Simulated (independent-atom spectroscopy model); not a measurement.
# NaH₃Se₂O₆: calculated X-ray and electron spectroscopy data

Density 3.171 g/cm³ (from a DFT-relaxed cell); formula mass 280 g/mol; mass fractions Na 8.2 %, H 1.1 %, Se 56.4 %, O 34.3 %.

**Electron mean free paths.** Calculated: TPP-2M for λ, Dirac partial waves of free atoms for elastic scattering, and the effective attenuation length L = λ(1 − 0.738 ω), ω being the single-scattering albedo. The TPP-2M gap parameter is set to 0, which shortens the paths if the solid is an insulator. Both formulas are extrapolated above 2 keV.

TPP-2M valence count per formula unit: 52; free-electron plasmon energy 22.1 eV.

| energy (eV) | inelastic λ (nm) | elastic (nm) | transport (nm) | albedo | attenuation length (nm) |
| --- | --- | --- | --- | --- | --- |
| 200 | 0.736 | 0.701 | 1.80 | 0.290 | 0.579 |
| 300 | 0.936 | 0.879 | 2.71 | 0.257 | 0.759 |
| 500 | 1.32 | 1.19 | 4.85 | 0.214 | 1.11 |
| 1180 | 2.51 | 2.07 | 15.1 | 0.142 | 2.24 |
| 1200 | 2.54 | 2.09 | 15.5 | 0.141 | 2.28 |
| 2000 | 3.81 | 2.98 | 32.3 | 0.106 | 3.51 |
| 2110 | 3.98 | 3.10 | 35.0 | 0.102 | 3.68 |
| 3000 | 5.30 | 4.00 | 59.7 | 0.082 | 4.98 |

**Photoelectron survey.** Simulated without chemical shifts from Dirac-Slater cross sections, dipole angular factors and TPP-2M paths; analyser transmission is flat. The TPP-2M gap parameter is set to 0, which shortens the paths if the solid is an insulator. At this photon energy non-dipole terms are ignored and TPP-2M is extrapolated. Listed are full shells bound by more than 14 eV, with kinetic energy above 150 eV and area above 1 % of the strongest (a doublet is listed only if both partners pass the cuts on binding and kinetic energy, and then whole if its stronger partner passes 1 %); Auger lines and the 2s levels of N, O and F are left out, and shallow levels are bands in real solids.

Conditions: photon energy 2984.3 eV, 90° between source and analyser.

```
binding energy (eV)  assignment  relative intensity
               54.6    Se 3d5/2                 3.6
               55.5    Se 3d3/2                 2.5
               63.5       Na 2s                 1.4
              160.7    Se 3p3/2                18.9
              166.5    Se 3p1/2                10.0
              229.6       Se 3s                14.4
              532.0        O 1s                41.4
             1070.8       Na 1s                19.0
             1433.9    Se 2p3/2               100.0
             1474.3    Se 2p1/2                51.8
             1652.0       Se 2s                46.7
```

**X-ray optical constants.** With n = 1 − δ + iβ, δ and β are computed by summing Henke factors over the formula unit; they are rough near edges. The attenuation length counts photoabsorption alone, and no critical angle is given where β exceeds 0.3 δ.

```
hν (eV)          δ          β  attenuation length (μm)  critical angle (°)
     82  3.215e-02  2.303e-02                   0.0522                   –
  91.84  2.658e-02  1.939e-02                   0.0554                   –
    181  9.965e-03  6.159e-03                   0.0885                   –
    461  2.063e-03  5.437e-04                    0.394                3.68
  929.7  6.029e-04  1.190e-04                    0.891                1.99
   1740  1.846e-04  5.493e-05                     1.03                1.10
 8047.8  9.357e-06  1.951e-07                     62.8               0.248
 9251.7  7.041e-06  1.147e-07                     93.0               0.215
   9930  6.091e-06  8.754e-08                      114               0.200
17479.3  2.000e-06  7.176e-08                     78.7               0.115
22162.9  1.250e-06  2.962e-08                      150              0.0906
```

The total electron density is 0.887 per Å³.

**X-ray fluorescence.** Calculated with the Sherman equation for a thick sample under monochromatic light: primary fluorescence only, ideal detector. Only a fixed set of main lines is modelled (Kα, Kβ; from Sc Lℓ, Lη, Lα, Lβ1-4,6,15, Lγ1-3; from Gd Mα and Mβ, which are rough), and Siegbahn partners within 80 eV are merged at their weighted mean. Lines under 1 keV or 0.3 % are left out.

Conditions: 20.216 keV photons, incidence 30°, take-off 60° from the surface.

```
energy (keV)  assignment  relative intensity  depth (μm)
      11.208    Se Kα1,2               100.0          41
      12.494    Se Kβ1,3                16.3          44
      12.652      Se Kβ2                0.90          45
```

The depth is the 1/e sampling depth of each line in this geometry.
